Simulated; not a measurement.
Input file for the program:

Input:
```yaml
crystal:
  lattice:
    - [-1.4914906782, 1.4914906782, 1.4914906782]
    - [1.4914906782, -1.4914906782, 1.4914906782]
    - [1.4914906782, 1.4914906782, -1.4914906782]
  atoms:
    - { symbol: V, position: [0.0, 0.0, 0.0] }
kpoints:
  mp_grid: { grid: [19, 19, 19] }
hamiltonian:
  xc: r2scan
  pseudopotentials: { paw: { folder: ./paw }, kind: paw }
scf:
  occupations: { method: gaussian, width: 0.1 }
relax:
  f_tol: 0.01
  max_steps: 60
  cell: { stress_tol: 0.015 }
output: { eigenvalues: true }
```

Output (shortened):

```
Pseudopotential: V, paw, valence charge 13
Functional definition: r2SCAN
Crystal: 1 atoms, lattice volume = 13.272 Å³
Basis set: ecut = 500 eV, 321 PW (Γ), exchange–correlation on 80×80×80 points (64 copies of the dense FFT grid, shifted against one another)
Bands: 11, of which v1, the nominal top of the filled ones, is band 7 counted from 1 (6 counted from 0)
Symmetry: 48 space group operations
Space group: Im-3m (ITA 229), of the structure as read, at distance tolerance 2.4e-5 Å
k-points: 220 of 6859
SCF iter   1: F=—  HF=-2917.287350 eV  |F-HF|=—  |Δ(HF+E_count)|=         —  Δρ=9.20e-2  dr2=1.05e0  dr2_τ=2.96e-2  ethr=3.10e-3  ⟨swp⟩=4.3  Hψ=12116  notcnv=0
preconditioner: auto → none
SCF iter   2: F=—  HF=-2917.080904 eV  |F-HF|=—  |Δ(HF+E_count)|=   2.06e-1  Δρ=4.56e-2  dr2=1.63e-1  dr2_τ=2.71e-2  ethr=3.10e-3  ⟨swp⟩=2.1  Hψ=6437  notcnv=0  defer=62
SCF iter   3: F=—  HF=-2917.042722 eV  |F-HF|=—  |Δ(HF+E_count)|=   3.82e-2  Δρ=1.27e-2  dr2=5.66e-3  dr2_τ=9.64e-4  ethr=1.25e-3  ⟨swp⟩=2.9  Hψ=4724  notcnv=0  defer=62
SCF iter   4: F=—  HF=-2917.054222 eV  |F-HF|=—  |Δ(HF+E_count)|=   1.15e-2  Δρ=2.40e-3  dr2=6.64e-4  dr2_τ=3.27e-5  ethr=4.35e-5  ⟨swp⟩=2.0  Hψ=4817  notcnv=0  defer=61
SCF iter   5: F=—  HF=-2917.054037 eV  |F-HF|=—  |Δ(HF+E_count)|=   1.85e-4  Δρ=3.41e-4  dr2=1.13e-5  dr2_τ=8.07e-7  ethr=5.11e-6  ⟨swp⟩=2.9  Hψ=3844  notcnv=0  defer=61
SCF iter   6: F=—  HF=-2917.054034 eV  |F-HF|=—  |Δ(HF+E_count)|=   3.54e-6  Δρ=2.73e-5  dr2=4.14e-8  dr2_τ=1.08e-9  ethr=7.69e-10  ⟨swp⟩=4.2  Hψ=11185  notcnv=0
SCF iter   7: F=-2917.054034 eV  HF=-2917.054034 eV  |F-HF|=1.80e-10  |Δ(HF+E_count)|=   1.85e-8  Δρ=1.24e-6  dr2=1.53e-10  dr2_τ=4.13e-12  ethr=3.18e-10  ⟨swp⟩=1.8  Hψ=7679  notcnv=0
SCF 1 converged in 7 iterations: F = -2917.054034 eV  dr2 = 1.53e-10
relax step   1: F+E_penalty+E_count = -2917.05403372 eV  Δ(F+E_penalty+E_count) = +0.000e0 eV  max|allowed force component| = 0.000e0 eV/Å  Δτ_max = 0.0000 Å  P = +0.164 GPa  Ω = 13.272 Å³  (7 SCF iters, dr2 threshold 1.00e-7 eV, accepted)
Crystal: 1 atoms, lattice volume = 13.284 Å³
iter 1 solved again at ethr=2.24e-9 eV; its pass at ethr=3.10e-3 eV (dr2=2.91e-7 eV) is discarded
SCF iter   1: F=—  HF=-2917.054020 eV  |F-HF|=—  |Δ(HF+E_count)|=         —  Δρ=5.21e-5  dr2=3.05e-7  dr2_τ=7.69e-6  ethr=2.24e-9  ⟨swp⟩=2.0  Hψ=15564  notcnv=0
preconditioner: auto → none
SCF iter   2: F=—  HF=-2917.054034 eV  |F-HF|=—  |Δ(HF+E_count)|=   1.43e-5  Δρ=5.22e-5  dr2=2.03e-7  dr2_τ=1.50e-8  ethr=2.24e-9  ⟨swp⟩=2.0  Hψ=3872  notcnv=0
SCF iter   3: F=-2917.054034 eV  HF=-2917.054034 eV  |F-HF|=3.94e-8  |Δ(HF+E_count)|=   3.01e-8  Δρ=2.29e-5  dr2=2.62e-8  dr2_τ=3.23e-9  ethr=5.17e-10  ⟨swp⟩=2.1  Hψ=8098  notcnv=0
SCF 2 converged in 3 iterations: F = -2917.054034 eV  dr2 = 2.62e-8
relax step   2: F+E_penalty+E_count = -2917.05403405 eV  Δ(F+E_penalty+E_count) = -3.283e-7 eV  max|allowed force component| = 0.000e0 eV/Å  Δτ_max = 0.0000 Å  P = -0.014 GPa  Ω = 13.284 Å³  energy of the carried Pulay correction = -5.411e-6 eV  (3 SCF iters, …
Crystal: 1 atoms, lattice volume = 13.284 Å³
iter 1 solved again at ethr=2.84e-9 eV; its pass at ethr=3.10e-3 eV (dr2=3.69e-7 eV) is discarded
SCF iter   1: F=—  HF=-2917.054038 eV  |F-HF|=—  |Δ(HF+E_count)|=         —  Δρ=2.26e-5  dr2=2.56e-8  dr2_τ=3.01e-9  ethr=2.84e-9  ⟨swp⟩=2.7  Hψ=18979  notcnv=0
preconditioner: auto → none
SCF iter   2: F=—  HF=-2917.054038 eV  |F-HF|=—  |Δ(HF+E_count)|=   3.24e-8  Δρ=8.23e-6  dr2=3.81e-9  dr2_τ=1.07e-9  ethr=1.97e-10  ⟨swp⟩=2.6  Hψ=3414  notcnv=0
SCF iter   3: F=—  HF=-2917.054038 eV  |F-HF|=—  |Δ(HF+E_count)|=   1.39e-8  Δρ=6.92e-6  dr2=4.13e-9  dr2_τ=3.80e-10  ethr=2.93e-11  ⟨swp⟩=2.0  Hψ=3845  notcnv=0
SCF iter   4: F=—  HF=-2917.054038 eV  |F-HF|=—  |Δ(HF+E_count)|=  1.32e-10  Δρ=5.20e-7  dr2=2.01e-11  dr2_τ=2.18e-12  ethr=2.93e-11  ⟨swp⟩=2.4  Hψ=3243  notcnv=0
SCF iter   5: F=-2917.054038 eV  HF=-2917.054038 eV  |F-HF|=0.00e0  |Δ(HF+E_count)|=  2.50e-11  Δρ=7.54e-8  dr2=3.83e-13  dr2_τ=3.94e-14  ethr=1.00e-12  ⟨swp⟩=2.6  Hψ=8809  notcnv=0
SCF 3 converged in 5 iterations: F = -2917.054038 eV  dr2 = 3.83e-13
relax step   3: F+E_penalty+E_count = -2917.05403830 eV  Δ(F+E_penalty+E_count) = -4.252e-6 eV  max|allowed force component| = 0.000e0 eV/Å  Δτ_max = 0.0000 Å  P = -0.011 GPa  Ω = 13.284 Å³  stress off target by 1.13e-2 GPa  SCF on the basis re-selected at …
basis re-selected at this cell: Δ(F+E_penalty+E_count) = -4.252e-6 eV, ΔP = +0.002 GPa vs the last step
SCF converged after 5 iterations
Stability not checked: this state was not tested for a lower state beside it, because too few of the mixer's solves of this state at the end of the SCF gave a …
Free energy (F): -2917.054038 eV
Harris-Foulkes:  -2917.054038 eV  (|F-HF|=0.00e0)
Internal energy: -2917.045655 eV  (E = F + TS)
E sigma→0 (E₀):  -2917.049847 eV
Entropy (-TS):   -0.008383 eV (-8.383 meV/atom)
Fermi energy:    16.768674 eV
--- Per-component energies (eV) ---
  E_band       = -155.714531
  E_kinetic    = 295.832824
  E_local      = -967.684614  (includes V_loc(G=0)·N_el)
  E_nonlocal   = 81.344210
  E_hartree    = 402.993252
  E_xc         = -110.753570
  E_vxc        = -161.341978  (∫ρ·V_xc dr)
  E_paw        = -1134.504857  (= ΣΔE_a)
  E_vpaw       = -220.849917  (= ΣTr[D̂ρ^β])
  E_aug_tail   = 0.000524  (compensation charges beyond the density's cutoff)
  E_vtau       = 10.997892  (kinetic-family band-sum trace: ∫τ·v_τ [+ j·A + Jᵃ·Aᵃ] dr)
  E_ewald      = -1484.007644
  E_core_change = -0.265780  (= ΣΔE_core)
  E_smearing   = -0.008383  (= −TS)
  E_closure    =  0.000000  (closes the sum)
  Σ components = -2917.054038   (vs F -2917.054038, Δ=0.00e0)
  [band-id]    e_kinetic+e_local+e_nonlocal+2·e_hartree+e_vxc+e_vpaw+e_augmentation_tail+e_vtau = -155.714554   (vs E_band -155.714531, Δ=-2.30e-5)
--- Forces (eV/Å), atoms counted from 1 ---
  atom   1  V      0.00000000     0.00000000     0.00000000
  max |Σ_I F_I| component: 0.0 eV/Å
--- Stress (GPa, compression-positive) ---
       -0.011272       0.000000       0.000000
        0.000000      -0.011272       0.000000
        0.000000       0.000000      -0.011272
  P = ⅓ Tr σ = -0.0113 GPa (-0.113 kbar)
--- Band table (eV; the first three rows and the last of 220) ---
  k-point 0: bands = ["-49.5260", "-21.6367", "-21.6367", "-21.6367", "9.6853", "17.2532", "17.2532", "17.2532", "19.4723", "19.4723", "38.2370"]
  k-point 1: bands = ["-49.5202", "-21.6646", "-21.6451", "-21.6369", "9.8046", "17.2014", "17.2418", "17.3374", "19.4111", "19.4754", "38.0094"]
  k-point 2: bands = ["-49.5036", "-21.7449", "-21.6692", "-21.6375", "10.1538", "17.0544", "17.1930", "17.5853", "19.2645", "19.4864", "37.3482"]
  k-point 219: bands = ["-49.1653", "-22.3015", "-22.2960", "-22.2960", "13.6291", "13.6303", "20.6246", "20.6246", "20.6924", "27.3299", "27.7514"]
--- Relaxed structure (2 steps of the walk, 2 accepted, 1 SCFs on fresh bases) ---
  F+E_penalty+E_count = -2917.05403830 eV   max|allowed force component| = 0.000e0 eV/Å   (the final SCF, on the basis selected at the relaxed cell)
  cell:  # Å, volume = 13.2836 Å³
    - [-1.4919432047971315, 1.4919432047971315, 1.4919432047971315]
    - [1.4919432047971315, -1.4919432047971315, 1.4919432047971315]
    - [1.4919432047971315, 1.4919432047971315, -1.4919432047971315]
  atoms:
    - { symbol: V, position: [0.0, 0.0, 0.0] }
```

Cost: roughly 11 core-seconds on shared cores.

Symmetry was held in the r²SCAN relaxation. The run is not spin-polarised.

Potentials: the earlier of the program's two PAW sets. The files were generated under PBE; for other functionals the program regenerates the frozen cores, and for LDA and PBEsol the local potential too.

The program is a plane-wave DFT code.
